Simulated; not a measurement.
This is a relaxation of cell and atoms with the program on ZnHg4Te5 in the borrowed KNa4Cl5 type (No. 12); the level of theory is PBEsol. It starts from a guessed cell.

```yaml
crystal:
  lattice:
    - [7.71516894, -2.31623581, 0.0]
    - [7.71516894, 2.31623581, 0.0]
    - [-5.64661912, 0.0, 9.97738898]
  atoms:
    - { symbol: Zn, position: [0.0, 0.0, 0.0] }
    - { symbol: Hg, position: [0.59710409, 0.59710409, 0.40207177] }
    - { symbol: Hg, position: [0.2002875, 0.2002875, 0.79185868] }
    - { symbol: Hg, position: [0.7997125, 0.7997125, 0.20814132] }
    - { symbol: Hg, position: [0.40289591, 0.40289591, 0.59792823] }
    - { symbol: Te, position: [0.20651235, 0.20651235, 0.31437992] }
    - { symbol: Te, position: [0.79348765, 0.79348765, 0.68562008] }
    - { symbol: Te, position: [0.39052632, 0.39052632, 0.11264359] }
    - { symbol: Te, position: [0.0, 0.0, 0.5] }
    - { symbol: Te, position: [0.60947368, 0.60947368, 0.88735641] }
kpoints:
  mp_grid: { grid: [6, 6, 2] }
hamiltonian:
  xc: pbesol
scf:
  occupations: { method: fermi_dirac, width: 0.03 }
relax:
  f_tol: 0.01
  cell: {}
  max_steps: 120
```

The trajectory has 8 recorded frames, each with positions in Å and forces in eV/Å. The last, and any step after a large change of cell, is solved on a basis re-selected at its cell; pressure is positive in compression.

Step 1: energy 0.0 meV/atom from step 1, largest force component 0.215 eV/Å, pressure -7.63 GPa
```xyz
10
Lattice="7.7152 -2.3162 0.0000 7.7152 2.3162 0.0000 -5.6466 0.0000 9.9774" Properties=species:S:1:pos:R:3:forces:R:3 pbc="T T T"
Zn    0.0000    0.0000    0.0000    0.0000    0.0000    0.0000
Hg    6.9432    0.0000    4.0116   -0.0478    0.0000    0.0175
Hg   -1.3808    0.0000    7.9007   -0.1025    0.0000   -0.0352
Hg   11.1645    0.0000    2.0767    0.1025    0.0000    0.0352
Hg    2.8405    0.0000    5.9658    0.0478    0.0000   -0.0175
Te    1.4114    0.0000    3.1367    0.0272    0.0000   -0.1822
Te    8.3723    0.0000    6.8407   -0.0272    0.0000    0.1822
Te    5.3899    0.0000    1.1239    0.2147    0.0000    0.0589
Te   -2.8233    0.0000    4.9887    0.0000    0.0000    0.0000
Te    4.3938    0.0000    8.8535   -0.2147    0.0000   -0.0589
```

Step 2: energy -215.4 meV/atom from step 1, largest force component 0.547 eV/Å, pressure -5.40 GPa
```xyz
10
Lattice="7.3405 -2.2023 -0.0006 7.3405 2.2023 -0.0006 -5.3732 0.0000 9.4920" Properties=species:S:1:pos:R:3:forces:R:3 pbc="T T T"
Zn    0.0000    0.0000    0.0000    0.0000    0.0000    0.0000
Hg    6.6034    0.0000    3.8188    0.0039    0.0000   -0.1092
Hg   -1.3279    0.0000    7.5159    0.0474    0.0000    0.0366
Hg   10.6357    0.0000    1.9748   -0.0474    0.0000   -0.0366
Hg    2.7044    0.0000    5.6719   -0.0039    0.0000    0.1092
Te    1.3469    0.0000    2.9584   -0.1549    0.0000   -0.3849
Te    7.9609    0.0000    6.5323    0.1549    0.0000    0.3849
Te    5.1587    0.0000    1.0740    0.5469    0.0000   -0.2170
Te   -2.6866    0.0000    4.7460    0.0000    0.0000    0.0000
Te    4.1490    0.0000    8.4167   -0.5469    0.0000    0.2170
```

Step 3: energy -338.6 meV/atom from step 1, largest force component 0.500 eV/Å, pressure -0.37 GPa
```xyz
10
Lattice="6.9987 -2.1015 -0.0049 6.9987 2.1015 -0.0049 -5.1286 0.0000 9.0330" Properties=species:S:1:pos:R:3:forces:R:3 pbc="T T T"
Zn    0.0000    0.0000    0.0000    0.0000    0.0000    0.0000
Hg    6.3089    0.0000    3.6087    0.1232    0.0000    0.0054
Hg   -1.2751    0.0000    7.1814    0.0233    0.0000    0.2127
Hg   10.1438    0.0000    1.8417   -0.0233    0.0000   -0.2127
Hg    2.5598    0.0000    5.4144   -0.1232    0.0000   -0.0054
Te    1.2355    0.0000    2.7026   -0.1840    0.0000   -0.3558
Te    7.6333    0.0000    6.3205    0.1840    0.0000    0.3558
Te    5.0779    0.0000    0.9420    0.4710    0.0000   -0.4998
Te   -2.5643    0.0000    4.5165    0.0000    0.0000    0.0000
Te    3.7909    0.0000    8.0811   -0.4710    0.0000    0.4998
```

Step 4: energy -359.0 meV/atom from step 1, largest force component 0.102 eV/Å, pressure +0.61 GPa
```xyz
10
Lattice="6.9555 -2.0877 -0.0005 6.9555 2.0877 -0.0005 -5.0913 0.0000 8.9411" Properties=species:S:1:pos:R:3:forces:R:3 pbc="T T T"
Zn    0.0000    0.0000    0.0000    0.0000    0.0000    0.0000
Hg    6.3089    0.0000    3.5816    0.0866    0.0000    0.0478
Hg   -1.3014    0.0000    7.1701   -0.1015    0.0000    0.0556
Hg   10.1211    0.0000    1.7699    0.1015    0.0000   -0.0556
Hg    2.5108    0.0000    5.3584   -0.0866    0.0000   -0.0478
Te    1.2052    0.0000    2.5732   -0.0135    0.0000    0.0263
Te    7.6146    0.0000    6.3669    0.0135    0.0000   -0.0263
Te    5.1866    0.0000    0.8296   -0.0412    0.0000   -0.0707
Te   -2.5457    0.0000    4.4706    0.0000    0.0000    0.0000
Te    3.6331    0.0000    8.1105    0.0412    0.0000    0.0707
```

Step 5: energy -360.2 meV/atom from step 1, largest force component 0.048 eV/Å, pressure -0.17 GPa
```xyz
10
Lattice="6.9889 -2.0961 -0.0016 6.9889 2.0961 -0.0016 -5.1171 0.0000 8.9688" Properties=species:S:1:pos:R:3:forces:R:3 pbc="T T T"
Zn    0.0000    0.0000    0.0000    0.0000    0.0000    0.0000
Hg    6.3658    0.0000    3.5959    0.0299    0.0000    0.0081
Hg   -1.3498    0.0000    7.2086   -0.0236    0.0000   -0.0014
Hg   10.2105    0.0000    1.7571    0.0236    0.0000    0.0014
Hg    2.4950    0.0000    5.3698   -0.0299    0.0000   -0.0081
Te    1.2330    0.0000    2.5737   -0.0478    0.0000    0.0226
Te    7.6278    0.0000    6.3919    0.0478    0.0000   -0.0226
Te    5.2183    0.0000    0.8138   -0.0171    0.0000    0.0044
Te   -2.5586    0.0000    4.4844    0.0000    0.0000    0.0000
Te    3.6424    0.0000    8.1518    0.0171    0.0000   -0.0044
```

Step 6: energy -360.4 meV/atom from step 1, largest force component 0.010 eV/Å, pressure +0.02 GPa
```xyz
10
Lattice="6.9869 -2.0934 -0.0027 6.9869 2.0934 -0.0027 -5.1171 0.0000 8.9567" Properties=species:S:1:pos:R:3:forces:R:3 pbc="T T T"
Zn    0.0000    0.0000    0.0000    0.0000    0.0000    0.0000
Hg    6.3695    0.0000    3.5957   -0.0022    0.0000    0.0010
Hg   -1.3543    0.0000    7.1975    0.0043    0.0000   -0.0003
Hg   10.2110    0.0000    1.7538   -0.0043    0.0000    0.0003
Hg    2.4872    0.0000    5.3556    0.0022    0.0000   -0.0010
Te    1.2165    0.0000    2.5744    0.0096    0.0000   -0.0084
Te    7.6402    0.0000    6.3769   -0.0096    0.0000    0.0084
Te    5.2118    0.0000    0.8104   -0.0007    0.0000   -0.0045
Te   -2.5586    0.0000    4.4784    0.0000    0.0000    0.0000
Te    3.6449    0.0000    8.1409    0.0007    0.0000    0.0045
```

Step 7: energy -360.4 meV/atom from step 1, largest force component 0.002 eV/Å, pressure 0.00 GPa
```xyz
10
Lattice="6.9909 -2.0941 -0.0048 6.9909 2.0941 -0.0048 -5.1227 0.0000 8.9521" Properties=species:S:1:pos:R:3:forces:R:3 pbc="T T T"
Zn    0.0000    0.0000    0.0000    0.0000    0.0000    0.0000
Hg    6.3722    0.0000    3.5909    0.0019    0.0000   -0.0002
Hg   -1.3575    0.0000    7.1931    0.0005    0.0000   -0.0009
Hg   10.2166    0.0000    1.7495   -0.0005    0.0000    0.0009
Hg    2.4869    0.0000    5.3517   -0.0019    0.0000    0.0002
Te    1.2193    0.0000    2.5710   -0.0020    0.0000   -0.0002
Te    7.6398    0.0000    6.3716    0.0020    0.0000    0.0002
Te    5.2149    0.0000    0.8075   -0.0002    0.0000    0.0016
Te   -2.5613    0.0000    4.4761    0.0000    0.0000    0.0000
Te    3.6442    0.0000    8.1351    0.0002    0.0000   -0.0016
```

Step 8: energy -359.2 meV/atom from step 1, largest force component 0.002 eV/Å, pressure -0.02 GPa
```xyz
10
Lattice="6.9909 -2.0941 -0.0048 6.9909 2.0941 -0.0048 -5.1227 0.0000 8.9521" Properties=species:S:1:pos:R:3:forces:R:3 pbc="T T T"
Zn    0.0000    0.0000    0.0000    0.0000    0.0000    0.0000
Hg    6.3722    0.0000    3.5909    0.0019    0.0000    0.0000
Hg   -1.3575    0.0000    7.1931    0.0003    0.0000   -0.0010
Hg   10.2166    0.0000    1.7495   -0.0003    0.0000    0.0010
Hg    2.4869    0.0000    5.3517   -0.0019    0.0000    0.0000
Te    1.2193    0.0000    2.5710   -0.0017    0.0000    0.0000
Te    7.6398    0.0000    6.3716    0.0017    0.0000    0.0000
Te    5.2149    0.0000    0.8075   -0.0004    0.0000    0.0020
Te   -2.5613    0.0000    4.4761    0.0000    0.0000    0.0000
Te    3.6442    0.0000    8.1351    0.0004    0.0000   -0.0020
```

The walk took 7 steps and changed the volume by -26.5 %. The last SCF, on a fresh basis, lies 359 meV an atom below the first. At the end: space group C2/m (No. 12), monoclinic; a = 13.982 Å, b = 4.188 Å, c = 10.314 Å, β = 119.8° in the conventional setting, 26.20 Å³ an atom. Around Zn lie 6 Te at 2.85–2.86 Å; around Hg lie 6 Te at 2.97–3.06 Å; around Hg lie 6 Te at 2.95–3.04 Å; around Te lie 1 Zn at 2.85 Å and 5 Hg at 2.97–3.06 Å; around Te lie 2 Zn at 2.86 Å and 4 Hg at 2.95–3.04 Å; around Te lie 6 Hg at 2.97–2.99 Å.

Command: `dft run input.yaml --threads 4 --pin off --max-ram 4608MiB --backend cpu --events-out ev --progress --plain --runs-dir out`. Wall time 2.1 min on 4 threads of Arm Neoverse V1 (shared host); peak host memory 1.5 GiB.

All values are calculated for a non-magnetic cell, which may be hypothetical.

Overlapping bands make a metal at that level, for which these meshes are coarse; small forces, stresses and energy differences are uncertain. A small overlap in a semilocal functional can be an artefact that a hybrid or GW lifts.
